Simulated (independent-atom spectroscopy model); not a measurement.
**X-ray reflectivity of NbN / InP**

Model calculation of the specular X-ray reflectivity by Parratt recursion with Névot-Croce roughness and Henke factors; no beam divergence or background; θ is the grazing angle of incidence, not 2θ. Photon energy 8047.8 eV; layers from the top.

```
layer  density (g/cm³)  thickness (nm)  roughness of its top (nm)
  NbN             8.37            16.9                       0.86
  InP             4.81       substrate                       0.42
```

```
θ (°)  log₁₀ R
  0.1    -0.01
 0.15    -0.02
  0.2    -0.03
 0.25    -0.04
  0.3    -0.06
 0.35    -0.10
  0.4    -0.26
 0.45    -1.01
  0.5    -1.44
 0.55    -1.30
  0.6    -1.73
 0.65    -2.65
  0.7    -2.28
 0.75    -2.12
  0.8    -2.38
 0.85    -3.16
  0.9    -3.43
 0.95    -2.89
    1    -2.87
 1.05    -3.25
  1.1    -4.39
 1.15    -4.01
  1.2    -3.51
 1.25    -3.53
  1.3    -3.94
 1.35    -5.27
  1.4    -4.58
 1.45    -4.11
  1.5    -4.13
 1.55    -4.49
  1.6    -5.33
 1.65    -5.05
  1.7    -4.66
 1.75    -4.66
  1.8    -4.95
 1.85    -5.43
  1.9    -5.40
 1.95    -5.16
    2    -5.16
 2.05    -5.36
  2.1    -5.65
 2.15    -5.71
  2.2    -5.61
 2.25    -5.61
  2.3    -5.75
 2.35    -5.94
  2.4    -6.02
 2.45    -6.01
  2.5    -6.04
 2.55    -6.13
  2.6    -6.26
 2.65    -6.35
  2.7    -6.39
 2.75    -6.44
  2.8    -6.52
 2.85    -6.62
  2.9    -6.70
 2.95    -6.76
    3    -6.82
 3.05    -6.90
```

The reflectivity stays below one half from 0.45° on. Away from its ends the grid shows 8 minima deeper than 0.02 in log₁₀ R, and log₁₀ R is -6.9 at 3.05°.
